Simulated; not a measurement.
Is this TeRu stable against decomposition?

All numbers below come from DFT PBE, scalar-relativistic, plane waves, PAW. Settings: cutoff 420 eV, Γ-centred meshes spaced at most about 0.3 Å⁻¹, and about 0.25 Å⁻¹ or finer for metals (2π included), Gaussian smearing. Cells run with spin keep no moment; the others have no spin polarisation.

Formation energies are uncorrected and refer to the elements' standard structures at the same level.

These are static total energies at zero pressure. These runs have no spin–orbit coupling, which can matter for Te. The reference form of Te is held partly by dispersion forces, which this level lacks.

The competitors are the elements and 1 reference phase of this chemical system (from databases or known types: Te2Ru), relaxed at the same level; other known phases may be missing.

The candidate was reached from: random cell.

```cif
data_structure
_symmetry_space_group_name_H-M 'P4/mmm'
_symmetry_Int_Tables_number 123
_cell_length_a 3.7355
_cell_length_b 3.7355
_cell_length_c 3.0504
_cell_angle_alpha 90.000
_cell_angle_beta 90.000
_cell_angle_gamma 90.000
_cell_volume 42.57
loop_
_atom_site_label
_atom_site_type_symbol
_atom_site_symmetry_multiplicity
_atom_site_Wyckoff_symbol
_atom_site_fract_x
_atom_site_fract_y
_atom_site_fract_z
_atom_site_occupancy
Te1 Te 1 c 0.50000 0.50000 0.00000 1
Ru1 Ru 1 a 0.00000 0.00000 0.00000 1
```

Task: Into what would it decompose?

Result: Its formation energy is 0.731 eV/atom. The lowest competing mixture at this composition is this:

| phase | space group | source | share of atoms | ΔE_f (eV/atom) |
| --- | --- | --- | --- | --- |
| Ru | - | element | 0.2500 | 0.000 |
| Te2Ru | Pnnm (No. 58) | Materials Project | 0.7500 | -0.311 |

The mixture lies at -0.233 eV/atom, and the candidate lies 0.96 eV/atom above it. The candidate matches no cell in the subsets of the Crystallography Open Database and the Materials Project at hand. The margin is far too high for a likely synthesis.
